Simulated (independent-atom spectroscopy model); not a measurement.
**Microprobe k-ratios of Ca₅Co₂N₆**

Material: Ca₅Co₂N₆, density 3.578 g/cm³ (from a DFT-relaxed cell). k-ratios are calculated against notional pure-element standards by Monte Carlo with 8000 tracks; absorption is included, secondary fluorescence is not, and H to Be give no line. Absorption of lines under 1 keV comes from tables that are poor there, so their k-ratios are uncertain by tens of per cent; lines near an edge of the matrix are ill-defined too.

Beam 25 keV at normal incidence, take-off angle 52.5°.

```tsv
line	mass share (%)	k-ratio	k / mass fraction	escaping fraction	mean depth (nm)
Ca Kα	49.8	0.489	0.98	0.91	1100
Co Kα	29.3	0.255	0.87	0.94	990
N Kα	20.9	0.0208	0.10	0.03	1300
```

Run: 1.1 s of CPU time on 1 thread of Intel(R) Xeon(R) Processor @ 2.60GHz (shared host), peak memory 0.87 GiB. The time includes the standards where they had not yet been cached.
